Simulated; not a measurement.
Space group I4/mmm (No. 139); a = 2.6708 Å, b = 2.6708 Å, c = 8.3613 Å, α = 90.00°, β = 90.00°, γ = 90.00°

```tsv
atom	site	symmetry	x	y	z
Mg	2a	4/mmm	0.0000	0.0000	0.0000
B	4e	4mm	0.0000	0.0000	0.2847
```

Problem. List the strongest reflections for Co Kα radiation (λ = 1.79026 Å).

Solution. Simulated powder pattern, Co Kα, λ = 1.79026 Å (kinematic, ideal powder, no thermal factors, no anomalous dispersion; the 30 strongest lines at most, above 1 %, up to 2θ = 90°):

| 2θ (°) | d (Å) | I/Imax (%) | hkl |
|---|---|---|---|
| 24.73 | 4.181 | 14 | (002) |
| 41.20 | 2.544 | 99 | (101) |
| 50.71 | 2.090 | 34 | (004) |
| 55.32 | 1.928 | 100 | (103) |
| 56.59 | 1.889 | 63 | (110) |
| 62.68 | 1.721 | 10 | (112) |
| 78.33 | 1.417 | 5.6 | (105) |
| 79.40 | 1.401 | 34 | (114) |
| 79.93 | 1.394 | 3.5 | (006) |
| 84.18 | 1.335 | 19 | (200) |
| 89.45 | 1.272 | 3.7 | (202) |

The structure was relaxed: r2SCAN, not spin-polarised, no dispersion term. The cell is a decorated prototype, which may or may not be a known phase. (spglib and pymatgen; tolerance 0.01 Å.)
